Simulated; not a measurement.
## Zr started on a Sn site and a Sn vacancy, 3.74 Å apart on the ideal sites in rutile SnO2, 71 atoms, charge 0

Method: DFT, PBEsol, PAW, plane waves.

Command:

```sh
dft run in.yaml --threads 2 --pin off --max-ram 20900MiB --runs-dir r --events-out ev --progress --plain --backend cuda --devices 0, --max-vram 18GiB
```

The input less its lattice and atoms:

```yaml
crystal:
  symmetry: { detect: false }
kpoints:
  mp_grid: { grid: [1, 1, 1], shift: [0.25, 0.25, 0.25] }
hamiltonian:
  xc: pbesol
scf:
  occupations: { method: fermi_dirac, width: 0.01 }
relax:
  f_tol: 0.03
  max_steps: 80
  escape_saddle: false
  adjacent_minimum: "off"
output:
  forces: true
  eigenvalues: true
  populations: true
```

Start:

```
Sn Zr O
1.0
     9.53809    0.00000    0.00000
     0.00000    9.53809    0.00000
     0.00000    0.00000    9.63630
Sn Zr O
22 1 48
Direct
  0.00224 0.99826 0.99952
  0.00321 0.99995 0.33489
  0.99734 0.00200 0.66575
  0.00278 0.49792 0.99861
  0.00024 0.50032 0.33094
  0.00055 0.49918 0.66434
  0.50059 0.99918 0.00110
  0.50403 0.99952 0.33072
  0.49936 0.00044 0.66917
  0.50004 0.50111 0.00191
  0.49502 0.50407 0.66873
  0.25116 0.24874 0.49963
  0.24884 0.24572 0.83167
  0.25220 0.75182 0.16687
  0.24800 0.75356 0.50166
  0.24722 0.74792 0.83510
  0.74747 0.24791 0.16709
  0.75411 0.24907 0.50321
  0.75296 0.24974 0.83200
  0.75043 0.75252 0.16867
  0.74858 0.74779 0.50304
  0.74974 0.74807 0.83138
  0.50023 0.50042 0.33296
  0.15299 0.15308 0.00029
  0.15476 0.15686 0.33305
  0.15379 0.14931 0.66727
  0.15708 0.65077 0.99954
  0.15166 0.65228 0.33490
  0.15197 0.65655 0.66471
  0.65389 0.15527 0.00124
  0.65683 0.15543 0.33429
  0.65634 0.14897 0.66633
  0.65223 0.65060 0.00060
  0.65731 0.65806 0.32863
  0.65723 0.65348 0.66634
  0.34481 0.34555 0.99877
  0.34561 0.35050 0.33318
  0.34932 0.34709 0.66399
  0.34481 0.85076 0.99727
  0.34988 0.84671 0.33371
  0.34784 0.84710 0.66699
  0.84572 0.34367 0.99915
  0.85001 0.34429 0.33322
  0.85092 0.34509 0.66732
  0.84878 0.84431 0.99755
  0.84885 0.84973 0.33003
  0.84888 0.84884 0.66498
  0.09977 0.40699 0.16432
  0.09697 0.40429 0.49848
  0.09386 0.40332 0.83447
  0.09990 0.90169 0.16678
  0.09699 0.90150 0.50170
  0.09127 0.90143 0.83486
  0.59666 0.40636 0.16805
  0.59561 0.40571 0.49823
  0.59765 0.39889 0.83577
  0.59954 0.90633 0.16880
  0.59683 0.90263 0.49880
  0.60207 0.90548 0.83213
  0.40315 0.09691 0.16476
  0.40150 0.09616 0.49905
  0.40117 0.09493 0.83437
  0.40289 0.59883 0.16548
  0.40263 0.59287 0.49731
  0.40488 0.60069 0.83186
  0.90558 0.09811 0.16718
  0.90207 0.09749 0.50074
  0.90366 0.09653 0.83504
  0.90445 0.59642 0.16843
  0.90422 0.59754 0.50071
  0.90461 0.59678 0.83193
```

Steps:

```tsv
step	energy less the first (eV)	largest force component (eV/Å)
start	0.000	1.703
1	-0.887	0.560
2	-0.946	2.404
3	-1.095	0.429
4	-1.112	0.231
5	-1.118	0.016
6	-1.118	0.016
```

End:

```xyz
71
Lattice="9.5381 0.0000 0.0000 0.0000 9.5381 0.0000 0.0000 0.0000 9.6363" Properties=species:S:1:pos:R:3 pbc="T T T"
Sn    0.0133    0.0081    0.0016
Sn    0.0104    0.0052    3.2064
Sn    0.0080    0.0029    6.4267
Sn    0.0276    4.7457    0.0158
Sn    0.0359    4.7424    3.1957
Sn    9.5360    4.7801    6.4236
Sn    4.7511    0.0222    0.0158
Sn    4.7478    0.0305    3.1956
Sn    4.7852    9.5311    6.4235
Sn    4.7831    4.7783    9.6103
Sn    4.7638    4.7590    6.4118
Sn    2.3560    2.3510    4.8104
Sn    2.3990    2.3938    8.0819
Sn    2.3862    7.1612    1.5946
Sn    2.3974    7.1590    4.8196
Sn    2.3866    7.1560    8.0249
Sn    7.1666    2.3809    1.5945
Sn    7.1643    2.3921    4.8195
Sn    7.1609    2.3816    8.0249
Sn    7.1691    7.1637    1.6124
Sn    7.1570    7.1519    4.8076
Sn    7.1604    7.1551    8.0278
Zr    4.7231    4.7175    3.1708
O     1.4283    1.4232    9.5463
O     1.4168    1.4112    3.3107
O     1.4624    1.4569    6.4542
O     1.4664    6.2323    9.6283
O     1.4917    6.2170    3.2112
O     1.4684    6.2272    6.4198
O     6.2375    1.4611    9.6284
O     6.2224    1.4862    3.2110
O     6.2326    1.4630    6.4198
O     6.2374    6.2322    9.6337
O     6.2468    6.2414    3.2121
O     6.2353    6.2299    6.4202
O     3.3709    3.3669    9.5441
O     3.3508    3.3474    3.4034
O     3.3066    3.3018    6.4259
O     3.2993    8.0908    9.6247
O     3.3055    8.0826    3.2050
O     3.3019    8.0979    6.4275
O     8.0960    3.2942    9.6247
O     8.0879    3.3003    3.2049
O     8.1028    3.2969    6.4275
O     8.0865    8.0815    9.6303
O     8.0997    8.0946    3.2188
O     8.0799    8.0746    6.4171
O     0.9321    3.8528    1.6012
O     0.9124    3.8431    4.8344
O     0.9313    3.8604    8.0218
O     0.8980    8.5772    1.6015
O     0.9133    8.5850    4.8309
O     0.8942    8.5708    8.0195
O     5.7398    3.8590    1.5704
O     5.7529    3.8781    4.8317
O     5.7408    3.8707    8.0034
O     5.7141    8.6068    1.6072
O     5.6965    8.6215    4.8006
O     5.6952    8.6153    8.0430
O     3.8578    0.9265    1.6012
O     3.8486    0.9077    4.8341
O     3.8658    0.9264    8.0219
O     3.8645    5.7351    1.5707
O     3.8836    5.7482    4.8315
O     3.8759    5.7364    8.0033
O     8.5826    0.8928    1.6014
O     8.5905    0.9082    4.8309
O     8.5759    0.8892    8.0195
O     8.6122    5.7086    1.6073
O     8.6268    5.6915    4.8006
O     8.6206    5.6900    8.0431
```

The run converged.

Time: 47 s of wall time on one NVIDIA H100 with 2 processor threads, on a host shared with other runs; peak host memory 1.2 GiB.

Q: How much energy did the relaxation gain, and which atom moved most?

A: 1.12 eV in 6 steps, from a start with small random displacements; atom 37 (O) moved 0.20 Å, the median atom 0.04 Å (drift of the whole cell removed).

The run had no spin, and a state with a moment may lie lower. The one k point has no symmetry partners, which can distort the end along one axis.
